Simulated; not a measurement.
MgGeN₂ in space group Pna2_1 (No. 33; Mg on 4a, Ge on 4a, N on 4a, N on 4a), LDA (plane waves, PAW). The conduction-band minimum lies at Γ, with 1 equivalent valley. Second derivatives d²E/dk² of the lowest band at one valley (eV·Å²), along Cartesian directions:

| direction | d²E/dk² |
|---|---|
| [100] | 30.03 |
| [010] | 28.06 |
| [001] | 30.08 |
| [110] | 29.04 |
| [101] | 30.06 |
| [011] | 29.07 |

Problem. Find the principal effective masses, the density-of-states mass and the conductivity mass.

Solution. Off-diagonal terms follow from H_xy = H[110] − (H_xx + H_yy)/2, and m*/mₑ = 7.620 eV·Å² over each eigenvalue: 0.25, 0.25, 0.27. One valley's DOS mass (m₁m₂m₃)^(1/3) = 0.26, conductivity mass 3/(Σ 1/mᵢ) = 0.26 mₑ.

Problem. What effective density of states Nc follows at 300 K for parabolic valleys?

Solution. Nc = 2.509e19 × 1 × (0.26)^(3/2) ≈ 3.3e18 cm⁻³.

The LDA relaxation kept the symmetry of its start; of distortions, only those at the zone centre were tested. Spin–orbit coupling is left out wherever it is not named.

Potentials: the later of the program's two PAW sets.

Edges and masses are those of Kohn–Sham bands, whose gap is no quasiparticle gap.
